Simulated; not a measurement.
Al$_{2}$Cu (I4/mcm), relaxed with PBEsol (plane waves, PAW): a = b = 5.9954 Å, c = 4.8254 Å, α = β = γ = 90.00°.

* **ΔH_f (eV/atom)**: -0.17
* **B₀ by P(V) fit (GPa)**: 109

The same phase is relaxed and computed with PBE in the same code. What are the cell and these values now?

a = 6.051 Å, b = 6.051 Å, c = 4.887 Å, α = 90.00°, β = 90.00°, γ = 90.00°.

- ΔH_f (eV/atom) = -0.16
- B₀ by P(V) fit (GPa) = 99.4

All cells were relaxed under the symmetry of their starts (and spin orders); stability against distortions was not tested throughout. Named crystals with no word on spin ran without spin polarisation.

Potentials: the earlier of the program's two PAW sets. The files were generated under PBE; for other functionals the program regenerates the frozen cores, and for LDA and PBEsol the local potential too.

The program is a plane-wave DFT code.

Formation energies count from the lowest solids of the elements computed at the same level, not from gases.
